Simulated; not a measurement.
Starting cell, NbP (NbAs type, space group I4_1md):

```yaml
crystal:
  lattice:
    - [-1.67001, 1.67001, 5.72401]
    - [1.67001, -1.67001, 5.72401]
    - [1.67001, 1.67001, -5.72401]
  atoms:
    - { symbol: Nb, position: [0.99944, 0.99944, 0.00000] }
    - { symbol: Nb, position: [0.74944, 0.24944, 0.50000] }
    - { symbol: P, position: [0.41656, 0.41656, 0.00000] }
    - { symbol: P, position: [0.16656, 0.66656, 0.50000] }
```

Scan: atom 2 (Nb, nearest neighbour P at 2.540 Å; its periodic images, 3.3 Å or more away, move with it) is displaced along Cartesian x, direction (1.000, 0.000, 0.000) in Cartesian axes, by s. The other atoms stay.

Calculation: r2SCAN (plane waves to 500 eV, PAW, scalar-relativistic). k mesh 16×16×16 (Γ-centred), Fermi-Dirac smearing 0.05 eV. The energy includes the smearing's −TS. With partly filled bands, energies and forces of such displacements shift with the k mesh and the smearing. At this level the bands of NbP touch or barely overlap. NbP is run without spin polarisation. NbP was placed on the NbAs prototype; in this space group it isn't among the measured cells at hand, so whether it has been observed is unchecked. NbP was relaxed with its symmetry unable to fall. ΔE is measured from the undisplaced structure. The last digit holds for this mesh only.

```csv
s (Å),ΔE (meV/cell)
-0.510,withheld
-0.408,1042.5
-0.306,575.2
-0.204,248.3
-0.102,59.8
0.000,0.0
0.102,59.8
0.204,248.3
0.306,575.2
0.408,1042.5
0.510,withheld
```

Question: Fit an even polynomial form (powers 2, 4, 6) to the given rows and predict ΔE at s = -0.510.

Answer: Least squares on the 9 given rows: ΔE = (5751)·s² + (5642)·s⁴ + (-15430)·s⁶, in meV/cell with s in Å; root-mean-square residual 0.33 meV/cell. At -0.510 the fit gives 1606.0 meV/cell; the calculation gives 1641.1 meV/cell, so the extrapolation is off by -35.1 (-2.1 %). The quadratic term alone would give 1495.8 meV/cell.

(A displaced cell: forces are minus the slopes of the energy, force constants its curvatures, and phonons follow from these.)
